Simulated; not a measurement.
SnMo$_{2}$C in space group P6_3/mmc (No. 194; Sn on 2d, Mo on 4f, C on 2a) under volume change, PBEsol in a plane-wave PAW code, shape and atoms relaxed at each volume.

```
V (Å³/atom)  E − E(relaxed) (meV/atom)  P (GPa)
-----------  -------------------------  -------
13.138                            88.7    23.85
13.571                            37.1    14.56
14.004                               …        …
14.438                             0.0     0.00
14.871                             7.7    -5.54
15.304                            29.1   -10.13
15.737                               …        …
```

Question: What belongs in the gaps?

Answer: 
- 15.737, E − E(relaxed) (meV/atom): 61.7
- 15.737, P (GPa): -13.86
- 14.004, E − E(relaxed) (meV/atom): 8.7
- 14.004, P (GPa): 6.64

Question: What does a third-order Birch–Murnaghan fit give for V₀, B₀ and B′?

Answer: V₀ = 14.44 Å³/atom, B₀ = 200 GPa, B′ = 5.0.

The start of the workflow was typed in or built on a structure type; neither database checked (COD, Materials Project) lists it. Whether it is the stable phase at ambient conditions was not checked. The PBEsol relaxation kept the symmetry of its start; its stability against distortions is not shown here. The run is not spin-polarised. Spin–orbit coupling is left out wherever it is not named.

Potentials: the earlier of the program's two PAW sets. The files were generated under PBE; for other functionals the program regenerates the frozen cores, and for LDA and PBEsol the local potential too.
